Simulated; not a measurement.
Starting cell, TiO₂ (rutile):

```
CELL_PARAMETERS angstrom
      4.64343     0.00000     0.00000
      0.00000     4.64343     0.00000
      0.00000     0.00000     2.96381
ATOMIC_POSITIONS crystal
  Ti 0.00000 0.00000 0.00000
  Ti 0.50000 0.50000 0.50000
  O  0.30513 0.30513 0.00000
  O  0.80513 0.19487 0.50000
  O  0.19487 0.80513 0.50000
  O  0.69487 0.69487 0.00000
```

A phonon eigenvector at Γ is frozen into this cell: atom i moves by Q times the vector below, so Q is the largest atomic displacement, in Å. The cell is held.

```tsv
atom	x	y	z
Ti1	0.000	0.000	-0.668
Ti2	0.000	0.000	-0.668
O3	0.000	0.000	1.000
O4	0.000	0.000	1.000
O5	0.000	0.000	1.000
O6	0.000	0.000	1.000
```

These are PBE (plane waves to 420 eV, PAW, scalar-relativistic) values and carry that method's errors. k mesh 7×7×11 (Γ-centred), fixed occupations. TiO2 is run without spin polarisation. TiO2 was relaxed with its symmetry unable to fall. The zero of ΔE is the undisplaced structure.

Successive frames, forces in eV/Å:

| frame | ΔE (meV/cell) | F on Ti1 | F on Ti2 | F on O3 | F on O4 | F on O5 | F on O6 |
|---|---|---|---|---|---|---|---|
| Q = -0.092 Å | 10.0 | (0.000, 0.000, -0.246) | (0.000, 0.000, -0.246) | (-0.182, -0.182, 0.123) | (-0.182, 0.182, 0.123) | (0.182, -0.182, 0.123) | (0.182, 0.182, 0.123) |
| Q = -0.073 Å | -0.1 | (0.000, 0.000, -0.095) | (0.000, 0.000, -0.095) | (-0.112, -0.112, 0.047) | (-0.112, 0.112, 0.047) | (0.112, -0.112, 0.047) | (0.112, 0.112, 0.047) |
| Q = -0.055 Å | -2.9 | (0.000, 0.000, -0.009) | (0.000, 0.000, -0.009) | (-0.061, -0.061, 0.005) | (-0.061, 0.061, 0.005) | (0.061, -0.061, 0.005) | (0.061, 0.061, 0.005) |

Question: What are the energy and the forces in the next frame, Q = -0.037 Å?

Answer: ΔE (meV/cell) = -2.3.

| atom | Fx | Fy | Fz |
|---|---|---|---|
| Ti1 | 0.000 | 0.000 | 0.024 |
| Ti2 | 0.000 | 0.000 | 0.024 |
| O3 | -0.026 | -0.026 | -0.012 |
| O4 | -0.026 | 0.026 | -0.012 |
| O5 | 0.026 | -0.026 | -0.012 |
| O6 | 0.026 | 0.026 | -0.012 |

(A displaced cell: forces are minus the slopes of the energy, force constants its curvatures, and phonons follow from these.)
